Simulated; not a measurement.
Values for one crystal, relaxed and computed with DFT-PBEsol with PAW potentials; other levels are named.

```yaml
volume_per_atom: 12.19 Å³
electronic_character: metallic (no gap)
Formation energy from the elements (no fitted shifts): -500 meV/atom
Pressure derivative B′: 4.5
Bulk modulus (Birch–Murnaghan fit): 157 GPa
Density of states at the Fermi level: 0.49 states/eV per atom (mean over ±0.08 eV)
```

Which of these materials gives this?
(A) ZrTa, L1₀ or tetragonal B2
(B) ZrTa, rock salt
(C) IrW, CsCl type
(D) AlNi, Cmcm (Al on 4c, Ni on 4c)

D, AlNi, Cmcm (Al on 4c, Ni on 4c)

The start of the workflow was typed in or built on a structure type; neither database checked (COD, Materials Project) lists it. It is not the phase usual at ambient conditions (space group No. 221). The cell was relaxed with PBEsol under the symmetry of its start; whether a distortion lowers the energy is not shown. The workflow began spin-polarised and lost its moments. The references are the lowest solids computed at this level, not always the standard phases.

Potentials: the earlier of the program's two PAW sets. The files were generated under PBE; for other functionals the program regenerates the frozen cores, and for LDA and PBEsol the local potential too.
